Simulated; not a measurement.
## Heat capacity per volume for small, fast devices

A short materials screen. The energy that a pulse needs to warm a small volume, and the thermal time constant, scale with heat capacity per volume.

The reference row is AlN. A cube of 50 nm edge is warmed by 100 K from 300 K, with the heat capacity held at its 300 K value. All rows have a gap.

Where the numbers come from: C_V, highest phonon, zero-point energy, vibrational entropy: LDA, harmonic phonons over the whole zone; volume per atom: LDA, relaxed cell.

Model: share of the Dulong–Petit value = C_V/24.94; C per volume = C_V/(0.6022 V); energy = C per volume × edge³ × ΔT, with 1 nm³ = 10⁻²¹ cm³.

```tsv
crystal	C_V at 300 K (J/(K·mol of atoms))	V (Å³/atom)	highest phonon (cm⁻¹)	zero-point energy (meV/atom)	vibrational entropy at 300 K (J/(K·mol of atoms))	share of 3R (%)	C per volume (J/(K·cm³))	energy (fJ)
AlN (wurtzite), reference	15.0	10.21	916	98	10.2	60	2.440	31
HfO2 (P4₂/nmc)	18.9	10.64	729	68	20.3	76	2.950	37
Zr3N4 (I-43d)	18.5	10.54	684	72	16.3	74	2.915	36
ZrO2 (Pca2₁)	18.7	10.96	795	71	16.8	75	2.833	35
LiNbO3 (R-3, hR10)	18.8	10.59	820	70	18.1	75	2.948	37
GaS (P6₃/mmc)	22.3	20.63	376	41	29.0	89	1.795	22
```

Runs started from generated or typed cells of the structure named: AlN; HfO2. No claim is made that these are known or stable phases: LiNbO3 (R-3, hR10). Over 15 meV/atom above the lowest phase of their formula at hand: HfO2 (48 meV/atom, r²SCAN), ZrO2 (17 meV/atom, r²SCAN), LiNbO3 (R-3, hR10) (31 meV/atom, r²SCAN). Known as high-temperature phases, here as static cells: HfO2. Spin–orbit coupling is left out unless named. LDA has no dispersion term, so the spacing of layers, chains or molecules in GaS can be off by several percent.

The steps for ZrO2:

- share of 3R: 100 × 18.7/24.94 = 75 %
- heat capacity per volume: 18.7/(0.6022 × 10.96) = 2.833 J/(K·cm³)
- energy: 2.833 × 50³ × 100 × 10⁻⁶ = 35 fJ

By heat capacity per volume (lowest first): GaS (1.795 ± 0.097), AlN (2.440 ± 0.13), ZrO2 (2.833 ± 0.15) ≈ Zr3N4 (2.915 ± 0.16) ≈ LiNbO3 (R-3, hR10) (2.948 ± 0.16) ≈ HfO2 (2.950 ± 0.16). The ± follows from allowances picked for this note (C_V 2 %, volume per atom 4 %, 3 % for the model), carried to first order and added in quadrature; ≈ joins neighbours closer than their two ± added in quadrature. On this figure 1 of 5 candidates do clearly better than the reference.

Share of 3R falls with zero-point energy in these rows (rank correlation −0.99 over 6 rows). The usual reason: stiff, high-frequency modes are frozen out at room temperature.

Constant-volume harmonic values; C_P is higher, by little in stiff crystals and by several percent in soft ones. Where several phases of a formula are at hand, those over 0.1 eV/atom above the lowest were not drawn (by r²SCAN where it compared them, else by the largest value; a layered or molecular lowest phase counts only with a dispersion term); other phases could lie lower still. Rows were sampled with a lean to familiar crystals, related or not, whatever their agreement with measurement; tables with many equal figures were not kept. Limits of the draw: crystals with a gap; no unfamiliar magnets, and cubic perovskites only if shown or known to be stable. As a rule kept out of such tables: 4f compounds, open-shell compounds run without a Hubbard term, cells found unstable in the tests at hand, cells close to a higher symmetry, and runs set to a pressure or over 12 % in volume from the crystal's fullest run.
